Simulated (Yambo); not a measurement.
Yambo run on K2SiF6 (space group Fm-3m, No. 225). The wavefunctions are LDA (Quantum ESPRESSO, PseudoDojo norm-conserving, 84 Ry, without SOC) ones on a 2×2×2 mesh (32 occupied bands); a = 5.644 Å, b = 5.644 Å, c = 5.644 Å, α = 60.00°, β = 60.00°, γ = 60.00°.

Yambo input:

```
rim_cut
gw0
dyson
el_el_corr
HF_and_locXC
ppa
em1d
RandQpts= 1000000
RandGvec= 1 Ry
EXXRLvcs= 84 Ry
VXCRLvcs= 336 Ry
Chimod= "HARTREE"
% BndsRnXp
 1 | 55 |
%
NGsBlkXp= 3 Ry
% LongDrXp
 1.0 | 1.0 | 1.0 |
%
PPAPntXp= 27.2114 eV
% GbndRnge
 1 | 55 |
%
GTermKind= "BG"
DysSolver= "n"
ExtendOut
% QPkrange
 1 | 1 | 32 | 33 |
%
```

k points by index: 1 = Γ.

The o-*.qp file then holds:

```
#    K-point    Band    Eo [eV]    E [eV]    E-Eo [eV]    Vxc [eV]    Vnlxc [eV]    Sc|Eo [eV]    Sc|E [eV]    dSc/dw|Eo [eV]    Re(Z)    Im(Z)
#
    1    32    0.000000    -3.652412    -3.652412    -22.97929    -30.96785    3.679504    4.336143    -4.891903    0.847618    -0.001130
    1    33    7.440990    10.08390    2.642910    -10.53769    -5.557117    -2.093230    -2.337659    -2.516575    0.915346    -0.621673E-3
```
(The two width columns are left out.) Convergence of these settings isn't established.

Geometry of the Materials Project entry, not relaxed at this level.
